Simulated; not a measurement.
PI2 in space group P-1 (No. 2; P on 2i, I on 2i, I on 2i) is relaxed with PBE in a plane-wave PAW code. What lattice parameters of the conventional cell result?

a = 5.181 Å, b = 7.522 Å, c = 7.875 Å, α = 79.9°, β = 79.4°, γ = 73.3°.

Give the free coordinates with the occupied sites.

In one choice of origin and axes:

```tsv
atom	site	symmetry	x	y	z
P	2i	1	0.4140	0.0329	0.8732
I	2i	1	0.4468	0.6699	0.2194
I	2i	1	0.2028	0.1963	0.2779
```

Is it a metal or does it have a gap at this level?

A gap of 1.94 eV, indirect.

The workflow started from an entry of the Crystallography Open Database (COD, 120 K). Whether it is the stable phase at ambient conditions was not checked. The cell was relaxed with PBE under the symmetry of its start; whether a distortion lowers the energy is not shown. The volume moved by 32 % from the start of the relaxation. A crystal of weakly bound molecules computed without a dispersion correction: the cell and the soft elastic constants depend strongly on that. Spin–orbit coupling is left out wherever it is not named.

Potentials: the later of the program's two PAW sets.
